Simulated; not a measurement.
A: NiPtF6 (space group R-3), a = b = 4.935 Å, c = 13.557 Å, α = β = 90.00°, γ = 120.00°
B: Ni2Si (Co2Si type, space group Pnma), a = 4.9156 Å, b = 3.6982 Å, c = 7.0080 Å, α = 90.00°, β = 90.00°, γ = 90.00°
C: TaN (space group P-62m), a = b = 5.179 Å, c = 2.896 Å, α = β = 90.00°, γ = 120.00°
D: Co₂P (space group P-62m), a = 5.656 Å, b = 5.656 Å, c = 3.360 Å, α = 90.00°, β = 90.00°, γ = 120.00°
E: ZnInGaO4 (InGaZnO4 type, space group R3m), a = b = 3.315 Å, c = 25.751 Å, α = β = 90.00°, γ = 120.00°

Scan: energy against volume (even scaling of the relaxed cell, symmetry kept). One method and one kind of scan serve all of them; meshes and ranges differ. All were relaxed with their symmetry unable to fall. Ni2Si is run without spin polarisation. NiPtF6 is run spin-polarised and with no Hubbard U. Relaxed Co2P ends ferromagnetic. Relaxed Ni2Si has the space group of a phase filed in the COD or a table of measured cells, and wasn't matched to it further. Relaxed NiPtF6 ends ferromagnetic. ZnInGaO4 is an ordered model cell, with Ga and Zn on separate sites; in the real crystal they share these sites at random. Spin-orbit coupling is left out. TaN is run without spin polarisation. This structure of Co2P comes from the Materials Project and wasn't matched to a measured cell, so whether it has been observed is unchecked; the measured ambient cells at hand have space group No. 62. Other magnetic orders were not checked, so this need not be the ground state. (This holds for the magnetic or f-shell members.)

Task: Order them by bulk modulus at fixed cell shape (fitted) (highest first) at the level PBEsol (plane waves to 420 eV, PAW, scalar-relativistic).

Result: C (328 GPa), D (257 GPa), B (221 GPa), E (171 GPa), A (50.7 GPa)

(A scan under strain: stresses follow from slopes of the energy per volume, elastic moduli from its curvatures.)
